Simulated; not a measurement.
CoPtW (P3m1), relaxed with PBE (plane waves, PAW): a = 2.750 Å, b = 2.750 Å, c = 6.553 Å, α = 90.00°, β = 90.00°, γ = 120.00°.

- ΔH_f (eV/atom) = 0.07
- spin order, net moment (μB/atom) = ferromagnetic; net 0.30

Task: The same phase is relaxed and computed with PBEsol in the same code. What are the cell and these values now?

Result: a = b = 2.715 Å, c = 6.471 Å, α = β = 90.00°, γ = 120.00°.

- ΔH_f (eV/atom): 0.06
- spin order, net moment (μB/atom): ferromagnetic; net 0.24

Spin orders computed, not proven ground states: CoPtW, P3m1 (Co on 1a, Pt on 1b, W on 1c) with PBE ferromagnetic; CoPtW, P3m1 (Co on 1a, Pt on 1b, W on 1c) with PBEsol ferromagnetic. Typed or built starts, not in the databases checked: CoPtW, P3m1 (Co on 1a, Pt on 1b, W on 1c). All cells were relaxed under the symmetry of their starts (and spin orders); stability against distortions was not tested throughout. Scalar-relativistic: spin–orbit coupling is off unless named, which matters more the heavier the elements.

Potentials: the earlier of the program's two PAW sets. The files were generated under PBE; for other functionals the program regenerates the frozen cores, and for LDA and PBEsol the local potential too.

The program is a plane-wave DFT code.

Formation energies count from the lowest solids of the elements computed at the same level, not from gases.
